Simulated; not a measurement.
NaBi:
```yaml
crystal:
  lattice:
    - [3.42224, 0.00000, 0.00000]
    - [0.00000, 3.42224, 0.00000]
    - [0.00000, 0.00000, 4.95754]
  atoms:
    - { symbol: Na, position: [0.50000, 0.50000, 0.50000] }
    - { symbol: Bi, position: [0.00000, 0.00000, 0.00000] }
```

Relaxed with PBE.

Problem. Map the electron localisation function on the plane through (0.500, 0.500, 0.500) spanned by u = [1, 0, 0] and v = [0, 1, 1] in lattice vectors, from PBE in a plane-wave PAW code.

Solution. x is the fraction of u, y of v (the angle between them is 90°; rows are the nearest grid lines); atoms in the plane: Na at (0.00, 0.00), Bi at (0.50, 0.50).
```
y \ x   0.000  0.118  0.176  0.294  0.353  0.471  0.529  0.647  0.706  0.824  0.882   1.00
------  -----  -----  -----  -----  -----  -----  -----  -----  -----  -----  -----  -----
1.00    0.167  0.547  0.616  0.051  0.016  0.055  0.055  0.016  0.051  0.616  0.547  0.167
0.933   0.545  0.619  0.508  0.024  0.019  0.091  0.091  0.019  0.024  0.508  0.619  0.545
0.833   0.041  0.022  0.020  0.105  0.232  0.378  0.378  0.232  0.105  0.020  0.022  0.041
0.767   0.070  0.128  0.223  0.457  0.517  0.557  0.557  0.517  0.457  0.223  0.128  0.070
0.700   0.250  0.350  0.436  0.515  0.506  0.484  0.484  0.506  0.515  0.436  0.350  0.250
0.600   0.312  0.399  0.413  0.445  0.419  0.276  0.276  0.419  0.445  0.413  0.399  0.312
0.533   0.325  0.384  0.394  0.390  0.211  0.091  0.091  0.211  0.390  0.394  0.384  0.325
0.467   0.325  0.384  0.394  0.390  0.211  0.091  0.091  0.211  0.390  0.394  0.384  0.325
0.400   0.312  0.399  0.413  0.445  0.419  0.276  0.276  0.419  0.445  0.413  0.399  0.312
0.300   0.250  0.350  0.436  0.515  0.506  0.484  0.484  0.506  0.515  0.436  0.350  0.250
0.233   0.070  0.128  0.223  0.457  0.517  0.557  0.557  0.517  0.457  0.223  0.128  0.070
0.167   0.041  0.022  0.020  0.105  0.232  0.378  0.378  0.232  0.105  0.020  0.022  0.041
0.0667  0.545  0.619  0.508  0.024  0.019  0.091  0.091  0.019  0.024  0.508  0.619  0.545
0.000   0.167  0.547  0.616  0.051  0.016  0.055  0.055  0.016  0.051  0.616  0.547  0.167
```

The density is the valence pseudo-density with augmentation charge, so density and ELF within about 1 Å of a nucleus are not all-electron values.

Space group P4/mmm (L1₀ or tetragonal B2). The first step of the workflow began from a Materials Project structure, measured or hypothetical; the Crystallography Open Database copy checked does not list it. With Na and Bi taken as one species the cell has the higher symmetry Fm-3m, so it may be an ordered model of a mixed-site phase. Whether it is the stable phase at ambient conditions was not checked. Symmetry was held in the PBE relaxation; of distortions, only those at the zone centre were tested. Spin–orbit coupling is left out wherever it is not named.

Potentials: the later of the program's two PAW sets.
